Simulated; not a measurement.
## AlNi3B: computed property card

AlNi$_{3}$B:
```yaml
crystal:
  lattice:
    - [3.80828, 0.00000, 0.00000]
    - [0.00000, 3.80828, 0.00000]
    - [0.00000, 0.00000, 3.80828]
  atoms:
    - { symbol: Al, position: [0.00000, 0.00000, 0.00000] }
    - { symbol: Ni, position: [0.00000, 0.50000, 0.50000] }
    - { symbol: Ni, position: [0.50000, 0.00000, 0.50000] }
    - { symbol: Ni, position: [0.50000, 0.50000, 0.00000] }
    - { symbol: B, position: [0.50000, 0.50000, 0.50000] }
```

Space group Pm-3m (No. 221), anti-perovskite; conventional cell a = b = c = 3.8083 Å, α = β = γ = 90.00°.

Method: PBE (plane waves, PAW). Geometry: relaxed at this level of theory. Other levels are named where they apply.

**Cell and energy**

```
Item                                                            Result
-----------------------------------------------------  ---------------
Volume per atom                                               11.05 Å³
Density                                                     6.43 g/cm³
Formation energy from the elements (no fitted shifts)  -31 kJ/mol-atom
```

**Electronic structure**

```
Quantity                                                                    Result
------------------------------------  --------------------------------------------
Electronic character                                             metallic (no gap)
Density of states at the Fermi level  0.49 states/eV per atom (mean over ±0.08 eV)
```

**Magnetism**

```
Item                                              Result
--------------  ----------------------------------------
Magnetic order  non-magnetic (starting moments vanished)
```

**Mechanics**

```
Property                                Value
----------------------------------  ---------
Bulk modulus (Birch–Murnaghan fit)  1790 kbar
Pressure derivative B′                    4.4
```

The start of the workflow was typed in or built on a structure type; neither database checked (COD, Materials Project) lists it. Whether it is the stable phase at ambient conditions was not checked. The cell was relaxed with PBE under the symmetry of its start; its stability against distortions is not shown here. The workflow began spin-polarised and lost its moments. The references are the lowest solids computed at this level, not always the standard phases.

Potentials: the earlier of the program's two PAW sets.
